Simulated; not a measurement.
BeSe (zinc blende), conventional cell a = b = c = 5.162 Å, α = β = γ = 90.00°. The calculation uses the primitive cell of 2 atoms, to which meshes and values per cell refer.

E(V) scan at fixed shape, V₀ the volume above. Symmetry pins the atoms to their sites.

All values below come from r2SCAN (plane waves to 500 eV, PAW, scalar-relativistic). k mesh 11×11×11 (Γ-centred), Fermi-Dirac smearing 0.05 eV. Energies are smeared free energies. BeSe was relaxed with its symmetry unable to fall. ΔE is measured from the relaxed starting cell.

```json
[
 {"V (Å³/atom)": "15.473", "ΔE (meV/atom)": "50.8"},
 {"V (Å³/atom)": "15.759", "ΔE (meV/atom)": "34.3"},
 {"V (Å³/atom)": "16.046", "ΔE (meV/atom)": "21.3"},
 {"V (Å³/atom)": "16.332", "ΔE (meV/atom)": "11.7"},
 {"V (Å³/atom)": "16.619", "ΔE (meV/atom)": "5.1"},
 {"V (Å³/atom)": "16.905", "ΔE (meV/atom)": "1.2"},
 {"V (Å³/atom)": "17.192", "ΔE (meV/atom)": "0.0"},
 {"V (Å³/atom)": "17.478", "ΔE (meV/atom)": "1.1"},
 {"V (Å³/atom)": "17.765", "ΔE (meV/atom)": "4.5"},
 {"V (Å³/atom)": "18.051", "ΔE (meV/atom)": "9.8"},
 {"V (Å³/atom)": "18.338", "ΔE (meV/atom)": "17.1"},
 {"V (Å³/atom)": "18.624", "ΔE (meV/atom)": "26.0"},
 {"V (Å³/atom)": "18.911", "ΔE (meV/atom)": "36.5"}
]
```

### Question
What is the fitted pressure derivative B₀′?

### Answer
3.9.

### Question
What bulk modulus B₀ follows from a third-order Birch-Murnaghan fit?

### Answer
79.7 GPa. Check by three points about V = 17.192 Å³/atom, step 0.287: d²E/dV² ≈ (1.2 − 2·0.0 + 1.1) meV / 0.287² = 0.0280 eV/Å⁶, and V·d²E/dV² × 160.2 = 77.1 GPa.

(Under strain, the slope of the energy per volume gives the stress and its curvature an elastic modulus.)
